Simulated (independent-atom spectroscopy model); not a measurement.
Ba₂MnReO₆: neutron scattering length density

Material: Ba₂MnReO₆, density 7.137 g/cm³ (from a DFT-relaxed cell). Calculated from tabulated bound coherent scattering lengths (real part) and cross sections, with absorption scaled as 1/v; nuclear scattering only.

Input settings:

```yaml
task: "neutron"
elements: ["Ba", "Mn", "Re", "O"]
counts: [2, 1, 1, 6]
density: 7.137   # g/cm^3
wavelength: 10.0   # A
hydrogen: "none present"
```

Wavelength 10 Å.

- Scattering length density: 3.54 × 10⁻⁶ Å⁻²
- Critical q: 0.0133 Å⁻¹
- Absorption coefficient: 4.11 cm⁻¹
- Incoherent coefficient: 0.0112 cm⁻¹
- N × coherent cross section (no crystal structure): 0.310 cm⁻¹
- 1/e length, absorption and incoherent: 2.43 mm
- X-ray scattering length density at Cu Kα (rₑNΣf₁, Henke): 50.1 × 10⁻⁶ Å⁻²
